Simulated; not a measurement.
TaS$_{2}$ (CdI2 type, P-3m1) at seven volumes, the unnamed program at the LDA level (PAW), shape and atoms relaxed at each. One row is withheld.

```tsv
V (Å³/atom)	P (GPa)
16.288	6.84
16.825	3.91
17.362	1.62
17.899	0.00
18.436	-1.17
18.972	?
19.509	-2.19
```

Question: Fit the shown pressures and predict the withheld one.

Answer: Third-order Birch–Murnaghan: P = (3/2)B₀(x^(7/2) − x^(5/2))[1 + (3/4)(B′ − 4)(x − 1)] with x = (V₀/V)^(2/3). Least squares on the six rows gives V₀ = 17.901 Å³/atom, B₀ = 44.38 GPa, B′ = 11.38. At V = 18.972, x = 0.9620 and P = -1.81 GPa. The run itself gave -1.88 GPa.

This is a known high-temperature phase of the composition, computed here at zero pressure and temperature. The LDA relaxation kept the symmetry of its start; its stability against distortions is not shown here. No spin polarisation was allowed. A crystal of weakly bound layers computed without a dispersion correction: the cell and the soft elastic constants depend strongly on that. Scalar-relativistic: spin–orbit coupling is off unless named, which matters more the heavier the elements.

Potentials: the earlier of the program's two PAW sets. The files were generated under PBE; for other functionals the program regenerates the frozen cores, and for LDA and PBEsol the local potential too.
